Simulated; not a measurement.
Data:

Relaxed LiCa$_{2}$CuN$_{2}$ (space group P4_2/mnm):

```yaml
crystal:
  lattice:
    - [5.17069, 0.00000, 0.00000]
    - [0.00000, 5.17069, 0.00000]
    - [0.00000, 0.00000, 6.44417]
  atoms:
    - { symbol: Li, position: [0.50000, 0.50000, 0.50000] }
    - { symbol: Li, position: [0.00000, 0.00000, 0.00000] }
    - { symbol: Ca, position: [0.00000, 0.50000, 0.25000] }
    - { symbol: Ca, position: [0.00000, 0.50000, 0.75000] }
    - { symbol: Ca, position: [0.50000, 0.00000, 0.25000] }
    - { symbol: Ca, position: [0.50000, 0.00000, 0.75000] }
    - { symbol: Cu, position: [0.50000, 0.50000, 0.00000] }
    - { symbol: Cu, position: [0.00000, 0.00000, 0.50000] }
    - { symbol: N, position: [0.24807, 0.75193, 0.50000] }
    - { symbol: N, position: [0.75193, 0.24807, 0.50000] }
    - { symbol: N, position: [0.74807, 0.74807, 0.00000] }
    - { symbol: N, position: [0.25193, 0.25193, 0.00000] }
```

The atoms are displaced by Q × the pattern below (from a DFPT mode at Γ, largest move 1; Q in Å), at fixed cell. It is one choice among 2 degenerate patterns.

| atom | x | y | z |
|---|---|---|---|
| Li1 | 0.748 | 0.663 | 0.000 |
| Li2 | 0.748 | -0.663 | 0.000 |
| Ca3 | 0.048 | 0.109 | 0.000 |
| Ca4 | 0.048 | 0.109 | 0.000 |
| Ca5 | 0.048 | -0.109 | 0.000 |
| Ca6 | 0.048 | -0.109 | 0.000 |
| Cu7 | 0.022 | -0.070 | 0.000 |
| Cu8 | 0.022 | 0.070 | 0.000 |
| N9 | -0.374 | -0.415 | 0.000 |
| N10 | -0.374 | -0.415 | 0.000 |
| N11 | -0.374 | 0.415 | 0.000 |
| N12 | -0.374 | 0.415 | 0.000 |

Calculation: LDA (plane waves to 420 eV, PAW, scalar-relativistic). k mesh 5×5×4 (Γ-centred), Fermi-Dirac smearing 0.05 eV. Energies are smeared free energies. LiCa2CuN2 is run without spin polarisation. LiCa2CuN2 was relaxed with its symmetry unable to fall. This structure of LiCa2CuN2 comes from the Materials Project and wasn't matched to a measured cell, so whether it has been observed is unchecked. The zero of ΔE is the undisplaced structure.

The scan covers Q from -0.280 to 0.280 Å in 13 points.

**Question.** Which space group does the distorted structure have?

**Answer.** Pmn2_1 (No. 31), lowered from P4_2/mnm.

**Question.** Is this a single well or a double well?

**Answer.** A single well with its minimum at or next to zero displacement.

**Question.** Is the energy the same for equal positive and negative displacements?

**Answer.** Even: the same for both signs.

**Question.** What is the energy change at Q = 0.280 Å?

**Answer.** 720 meV/cell.

**Question.** What harmonic wavenumber does the curvature at Q = 0 give?

**Answer.** 380 cm⁻¹.

(For displaced atoms, the force is minus the slope of the energy, and its curvature is a force constant, which sets phonon frequencies.)
